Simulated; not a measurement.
# CuI: computed property card

CuI:
```cif
data_CuI
_chemical_formula_sum 'Cu1 I1'
_space_group_name_H-M_alt 'Pm-3m'
_space_group_IT_number 221
_space_group_name_Hall '-P 4 2 3'
_cell_length_a 3.66603
_cell_length_b 3.66603
_cell_length_c 3.66603
_cell_angle_alpha 90.000
_cell_angle_beta 90.000
_cell_angle_gamma 90.000
loop_
_atom_site_label
_atom_site_type_symbol
_atom_site_symmetry_multiplicity
_atom_site_Wyckoff_symbol
_atom_site_fract_x
_atom_site_fract_y
_atom_site_fract_z
_atom_site_occupancy
Cu1 Cu 1 a 0.00000 0.00000 0.00000 1
I1 I 1 b 0.50000 0.50000 0.50000 1
```

Space group Pm-3m (No. 221), CsCl type; conventional cell a = 3.666 Å, b = 3.666 Å, c = 3.666 Å, α = 90.00°, β = 90.00°, γ = 90.00°.

Method: plane-wave PAW r²SCAN. The cell and atoms are relaxed at this level. Other levels are named where they apply.

### Cell and energy

* **Volume per atom**: 24.64 Å³
* **Density**: 6.42 g/cm³
* **Formation energy from the elements (no fitted shifts)**: 0.56 eV/atom

### Electronic structure

- Electronic character = metallic (no gap)
- Density of states at the Fermi level = 0.14 states/eV per atom (mean over ±0.08 eV)
- Gap with spin–orbit coupling = none (metallic)

### Magnetism

* **Magnetic order**: non-magnetic (starting moments vanished)

### Mechanics

- Bulk modulus (Birch–Murnaghan fit) = 37.4 GPa
- Pressure derivative B′ = 3.9
- Elastic constants (relaxed ions, GPa) = C11 = 91.8, C12 = 10.1, C44 = -37.6
- Mechanical stability = unstable (C has a negative eigenvalue)

### Charges

- Bader charges: Cu +0.54, I -0.54 e

The start of the workflow was typed in or built on a structure type; neither database checked (COD, Materials Project) lists it. It is not the phase usual at ambient conditions (space group No. 216). The r²SCAN relaxation kept the symmetry of its start. The workflow began spin-polarised and lost its moments. Its formation energy is positive at this level, so it is unstable against the elements, and the negative C44 means that it is not metastable either: a shear lowers its energy. As this level gives no gap, shear constants depend on the k-mesh and smearing (Fermi–Dirac, 0.1 eV here). The references are the lowest solids computed at this level, not always the standard phases. Scalar-relativistic: spin–orbit coupling is off unless named, which matters more the heavier the elements.

Potentials: the earlier of the program's two PAW sets. The files were generated under PBE; for other functionals the program regenerates the frozen cores, and for LDA and PBEsol the local potential too.
